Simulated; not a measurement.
In the unnamed program at the r²SCAN level (PAW), Nb₂O₅ in the monoclinic phase (C2/c; Nb on 8f, O on 8f, O on 4e, O on 8f) relaxes to a = 12.794 Å, b = 4.893 Å, c = 5.578 Å, β = 104.6°. O on 4e has 2 nearest neighbours from 1.91 Å (bent). Against the elements it lies at -2.86 eV/atom, with no fitted shifts.

The Kohn–Sham gap is 3.05 eV (indirect). The electron mass is 0.60, 2.4, 3.0 mₑ (principal values). The hole mass is 1.9, 4.4, 5.1 mₑ (principal values).

The bulk modulus is 111 GPa. Bader charges are Nb +2.88, O -1.24 to -1.08 e.

The workflow started from a Materials Project entry (that database holds measured and hypothetical structures alike); the Crystallography Open Database files this formula in space group No. 15, but the cells were not matched. Whether it is the stable phase at ambient conditions was not checked. The cell was relaxed with r²SCAN under the symmetry of its start; its stability against distortions is not shown here. The run is not spin-polarised. The references are the lowest solids computed at this level, not always the standard phases (solids in place of the gases). Spin–orbit coupling is left out wherever it is not named.

Potentials: the later of the program's two PAW sets.
